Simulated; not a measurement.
HgSe (zinc blende)

```yaml
crystal:
  lattice:
    - [0.00000, 3.09183, 3.09183]
    - [3.09183, 0.00000, 3.09183]
    - [3.09183, 3.09183, 0.00000]
  atoms:
    - { symbol: Se, position: [0.25000, 0.25000, 0.25000] }
    - { symbol: Hg, position: [0.00000, 0.00000, 0.00000] }
```

The slice is a {100} plane (indices of the conventional cell) through the point (0.000, 0.000, 0.000) (fractional), spanned by u = [100] and v = [0 1 -1] in vectors of this cell: u (4.37 Å) and v (4.37 Å, at 90° to u). It covers one period; positions are fractions (u, v).

All values below come from r2SCAN (plane waves to 500 eV, PAW, scalar-relativistic). k mesh 9×9×9. Near the nuclei the fields are pseudised (PAW); where an atom keeps semicore shells as valence, they peak there. At this level the bands of HgSe touch or barely overlap. HgSe was relaxed with its symmetry unable to fall. Spin-orbit coupling is left out, though Hg is heavy.

Q: Predict the map of the electrostatic potential energy of an electron, from the cell's mean on the slice.

A: 
```
|xxxxxxxxxx  ==**##%%%%%%##**==  xxxxxxxx|
|xxxxxxxxxx  ++##%%%%%%%%%%##++  xxxxxxxx|
|xxxxxxxx  --**##%%%%%%%%%%##**--  xxxxxx|
|xxxxxx  ::++##%%%%@@@@@@%%%%##++::  xxxx|
|      --++##%%%%@@@@@@@@@@%%%%##++--    |
|--==++**##%%%%@@@@@@@@@@@@@@%%%%##**++==|
|****####%%%%@@@@@@@@@@@@@@@@@@%%%%####**|
|####%%%%%%@@@@@@@@@@@@@@@@@@@@@@%%%%%%##|
|%%%%%%%%@@@@@@@@@@@@@@@@@@@@@@@@@@%%%%%%|
|%%%%%%%%@@@@@@@@@@@@@@@@@@@@@@@@@@%%%%%%|
|%%%%%%%%@@@@@@@@@@@@@@@@@@@@@@@@@@%%%%%%|
|####%%%%%%@@@@@@@@@@@@@@@@@@@@@@%%%%%%##|
|****####%%%%@@@@@@@@@@@@@@@@@@%%%%####**|
|--==++**##%%%%@@@@@@@@@@@@@@%%%%##**++==|
|      --++##%%%%@@@@@@@@@@%%%%##++--    |
|xxxxxx  ::++##%%%%@@@@@@%%%%##++::  xxxx|
|xxxxxxxx  --**##%%%%%%%%%%##**--  xxxxxx|
|xxxxxxxxxx  ++##%%%%%%%%%%##++  xxxxxxxx|
|xxxxxxxxxx  ==**##%%%%%%##**==  xxxxxxxx|
|xxxxxxxxxx  --**##%%%%%%##**--  xxxxxxxx|
```
Scale: ten equal steps from -2.00 (start of ' ') to 6.49 (end of '@'), in the order ' .:-=+*#%@'. Values: electrostatic potential energy of an electron, from the cell's mean, in eV. The map has 20 points along u (two characters each, u = 0 at the left) and 20 along v (v = 0 in the bottom row). Points within 1 Å of a nucleus are blanked (x), as the pseudised field means little there. Values under -2 eV are set to -2. The zero, the cell's mean, hangs on the PAW cores.
